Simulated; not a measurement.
Au₂S in space group Pn-3m (No. 224; S on 2a, Au on 4b), PBE in a plane-wave PAW code. The conduction-band minimum lies at Γ, with 1 equivalent valley. Second derivatives d²E/dk² of the lowest band at one valley (eV·Å²), along Cartesian directions:

```
direction  d²E/dk²
---------  -------
[100]        16.60
[010]        16.60
[001]        16.60
[110]        16.60
[101]        16.60
[011]        16.60
```

Find the principal effective masses, the density-of-states mass and the conductivity mass.

Off-diagonal terms follow from H_xy = H[110] − (H_xx + H_yy)/2, and m*/mₑ = 7.620 eV·Å² over each eigenvalue: 0.46, 0.46, 0.46. One valley's DOS mass (m₁m₂m₃)^(1/3) = 0.46, conductivity mass 3/(Σ 1/mᵢ) = 0.46 mₑ.

What effective density of states Nc follows at 300 K for parabolic valleys?

Nc = 2.509e19 × 1 × (0.46)^(3/2) ≈ 7.8e18 cm⁻³.

The workflow started from an entry of the Crystallography Open Database (COD). Its standing as an ambient phase is unchecked. Symmetry was held in the PBE relaxation; whether a distortion lowers the energy is not shown. The volume moved by 20 % from the start of the relaxation. Spin–orbit coupling is left out wherever it is not named.

Potentials: the later of the program's two PAW sets.

Edges and masses are those of Kohn–Sham bands, whose gap is no quasiparticle gap.
